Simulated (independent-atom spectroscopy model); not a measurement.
Model calculation of the specular X-ray reflectivity by Parratt recursion with Névot-Croce roughness and Henke factors; no beam divergence or background; θ is the grazing angle of incidence, not 2θ. Photon energy 8047.8 eV (λ = 1.5406 Å).

Question: A film of HfN lies on SrTiO₃ (density 5.12 g/cm³, roughness 0.46 nm). What thickness, density and surface roughness give this curve?

```
θ (°)  log₁₀ R
 0.07    -0.01
 0.09    -0.01
 0.11    -0.02
 0.13    -0.02
 0.15    -0.02
 0.17    -0.03
 0.19    -0.03
 0.21    -0.03
 0.23    -0.04
 0.25    -0.04
 0.27    -0.05
 0.29    -0.05
 0.31    -0.06
 0.33    -0.07
 0.35    -0.08
 0.37    -0.09
 0.39    -0.11
 0.41    -0.13
 0.43    -0.17
 0.45    -0.26
 0.47    -0.45
 0.49    -0.70
 0.51    -0.87
 0.53    -1.02
 0.55    -1.14
 0.57    -1.34
 0.59    -1.29
 0.61    -1.64
 0.63    -1.53
 0.65    -1.60
 0.67    -1.98
 0.69    -1.75
 0.71    -1.84
 0.73    -2.28
 0.75    -2.01
 0.77    -2.01
 0.79    -2.50
 0.81    -2.32
 0.83    -2.16
 0.85    -2.55
```

Answer: The curve was made with thickness 54.5 nm, density 13.3 g/cm³ and roughness 0.8 nm. In a fit the fringe spacing fixes the thickness, the fringe contrast, and the critical angle where the film's is the higher one, the density, and the decay at high angle the roughness.
